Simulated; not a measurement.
WO3 in space group Pnma (No. 62; W on 4c, O on 4c, O on 4c, O on 4c), PBEsol in a plane-wave PAW code. The conduction-band minimum lies at Γ, with 1 equivalent valley. Second derivatives d²E/dk² of the lowest band at one valley (eV·Å²), along Cartesian directions:

```
direction  d²E/dk²
---------  -------
[100]       0.3939
[010]        25.91
[001]        34.24
[110]        13.15
[101]        17.33
[011]        30.07
```

Q: Find the principal effective masses, the density-of-states mass and the conductivity mass.

A: Off-diagonal terms follow from H_xy = H[110] − (H_xx + H_yy)/2, and m*/mₑ = 7.620 eV·Å² over each eigenvalue: 0.22, 0.29, 19. One valley's DOS mass (m₁m₂m₃)^(1/3) = 1.1, conductivity mass 3/(Σ 1/mᵢ) = 0.38 mₑ.

Q: What effective density of states Nc follows at 300 K for parabolic valleys?

A: Nc = 2.509e19 × 1 × (1.1)^(3/2) ≈ 2.9e19 cm⁻³.

The start of the workflow was typed in or built on a structure type; the Crystallography Open Database files this formula in space group No. 62, but the cells were not matched. Its standing as an ambient phase is unchecked. The PBEsol relaxation kept the symmetry of its start; whether a distortion lowers the energy is not shown. The workflow began spin-polarised and lost its moments. No Hubbard U is applied. A crystal of weakly bound layers computed without a dispersion correction: the cell and the soft elastic constants depend strongly on that. Scalar-relativistic: spin–orbit coupling is off unless named, which matters more the heavier the elements.

Potentials: the earlier of the program's two PAW sets. The files were generated under PBE; for other functionals the program regenerates the frozen cores, and for LDA and PBEsol the local potential too.

Edges and masses are those of Kohn–Sham bands, whose gap is no quasiparticle gap.
